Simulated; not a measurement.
NaCl (rock salt, Fm-3m) under volume change, plane-wave PAW PBEsol, scaled uniformly.

```tsv
V (Å³/atom)	E − E(relaxed) (meV/atom)	P (GPa)	gap on the k-mesh (eV)
19.997	17.2	3.05	5.39
20.656	7.2	1.85	5.26
21.315	1.7	0.85	5.13
21.975	0.0	0.00	5.01
22.634	1.5	-0.71	4.90
23.293	5.7	-1.31	4.80
23.952	12.2	-1.82	4.71
```

Task: What does a third-order Birch–Murnaghan fit give for V₀, B₀ and B′?

Result: V₀ = 21.98 Å³/atom, B₀ = 25.9 GPa, B′ = 4.7.

Task: How does the gap respond to pressure near equilibrium?

Result: dE_g/d ln V ≈ -3.8 eV, so dE_g/dP = −(dE_g/d ln V)/B₀ ≈ 150 meV/GPa (for the gap sampled on this mesh).

Symmetry was held in the PBEsol relaxation.

Potentials: the earlier of the program's two PAW sets. The files were generated under PBE; for other functionals the program regenerates the frozen cores, and for LDA and PBEsol the local potential too.
